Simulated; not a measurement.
In the unnamed program at the PBEsol level (PAW), CoNiN₂ in the trigonal phase (R-3m; Co on 3b, Ni on 3a, N on 6c) relaxes to a = 2.689 Å, c = 17.127 Å. Co has 6 nearest neighbours from 1.89 Å (octahedral); Ni has 2 nearest neighbours from 1.78 Å (linear). Its formation energy from the elements is 0.34 eV/atom, with no fitted shifts.

Electronic character: metallic (no gap). The magnetic state found is non-magnetic (starting moments vanished).

The start of the workflow was typed in or built on a structure type; neither database checked (COD, Materials Project) lists it. Its standing as an ambient phase is unchecked. The cell was relaxed with PBEsol under the symmetry of its start; whether a distortion lowers the energy is not shown. The workflow began spin-polarised and lost its moments. Its formation energy is positive at this level, so the cell may be metastable or incomplete. The program gave a warning on the electronic state, which may not be the lowest. The references are the lowest solids computed at this level, not always the standard phases (solids in place of the gases).

Potentials: the later of the program's two PAW sets.
